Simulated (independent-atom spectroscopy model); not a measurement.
Calculated thin-foil intensities (RBEB ionisation, xraylib yields and rates) for an ideal detector. Only a fixed set of main lines is modelled (Kα, Kβ; from Sc Lℓ, Lη, Lα, Lβ1-4,6,15, Lγ1-3; from Gd Mα and Mβ, which are rough), and Siegbahn partners within 80 eV are merged at their weighted mean. Lines under 0.5 % are left out. Conditions: 80 keV beam, spectrum up to 20 keV.

Q: Every element of the compound shows at least one peak. Which elements are present, and in what ratio?

| energy (keV) | relative intensity |
| --- | --- |
| 0.525 | 100.0 |
| 1.773 | 76.0 |
| 1.834 | 23.9 |
| 3.954 | 1.5 |
| 4.465 | 38.8 |
| 4.827 | 17.1 |
| 4.897 | 6.7 |
| 5.157 | 6.1 |
| 5.531 | 2.8 |
| 5.804 | 1.5 |
| 7.387 | 1.7 |
| 8.391 | 36.4 |
| 9.525 | 2.4 |
| 9.672 | 15.9 |
| 9.819 | 3.0 |
| 9.960 | 6.5 |
| 11.285 | 3.0 |
| 11.646 | 1.4 |

In this model the signal per atom, relative to the largest, is 0.329 for the peak at 0.525, 1.00 for the peak at 1.773, 0.510 for the peak at 4.465.

A: BaWO₄. Assignments: 0.525 O Kα1,2, 1.773 W Mα1,2, 1.834 W Mβ, 3.954 Ba Lℓ, 4.465 Ba Lα1,2, 4.827 Ba Lβ1, 4.897 Ba Lβ3,4, 5.157 Ba Lβ2,15, 5.531 Ba Lγ1, 5.804 Ba Lγ2,3, 7.387 W Lℓ, 8.391 W Lα1,2, 9.525 W Lβ4, 9.672 W Lβ1, 9.819 W Lβ3, 9.960 W Lβ2,15, 11.285 W Lγ1, 11.646 W Lγ2,3. Intensity over signal per atom gives O 100.0/0.329 ≈ 300, W 76.0/1.00 ≈ 76, Ba 38.8/0.510 ≈ 76, in the ratio 4 : 1 : 1.
